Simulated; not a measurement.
# How far is this Mg₃O₂ from the hull?

The calculation used DFT PBE, scalar-relativistic, plane waves, PAW. All cells share a 420 eV cutoff and Γ-centred k meshes spaced about 0.3 Å⁻¹ or finer (0.25 for metals, 2π included). No spin polarisation.

The zero of energy is the elements' standard structures at the same level (O₂ as a molecule); no fitted shifts are applied.

These are static total energies at zero pressure.

The competitors are the elements and 2 reference phases of this chemical system (from databases or known types: MgO, MgO2), relaxed at the same level; other known phases may be missing.

The candidate was reached from: a cell proposed by chemical analogy.

```cif
data_structure
_symmetry_space_group_name_H-M 'P 1'
_symmetry_Int_Tables_number 1
_cell_length_a 7.6690
_cell_length_b 7.6690
_cell_length_c 7.6690
_cell_angle_alpha 22.999
_cell_angle_beta 22.999
_cell_angle_gamma 22.999
_cell_volume 60.43
loop_
_atom_site_label
_atom_site_type_symbol
_atom_site_fract_x
_atom_site_fract_y
_atom_site_fract_z
_atom_site_occupancy
Mg1 Mg 0.22312 0.22312 0.22312 1
Mg2 Mg 0.77688 0.77688 0.77688 1
Mg3 Mg 0.00000 0.00000 0.00000 1
O1 O 0.61235 0.61235 0.61235 1
O2 O 0.38765 0.38765 0.38765 1
```

The lowest competing mixture at this composition:

```
phase      space group             source  share of atoms  ΔE_f (eV/atom)
   Mg                -            element          0.2000         -0.0019
  MgO  Fm-3m (No. 225)  Materials Project          0.8000          -2.685
```

The lowest database cell of Mg (-0.0019) lies slightly below the reference, hence the non-zero entry.

Q: What are the hull's energy here, the candidate's formation energy and its margin?

A: The hull lies at -2.148 eV/atom, the weighted sum of the last column. The candidate has -2.008 eV/atom, which is 140 meV/atom above it. The candidate matches no cell in the subsets of the Crystallography Open Database and the Materials Project at hand. It is metastable at best. Phonons aren't part of this comparison. It has the anti-tetradymite type.
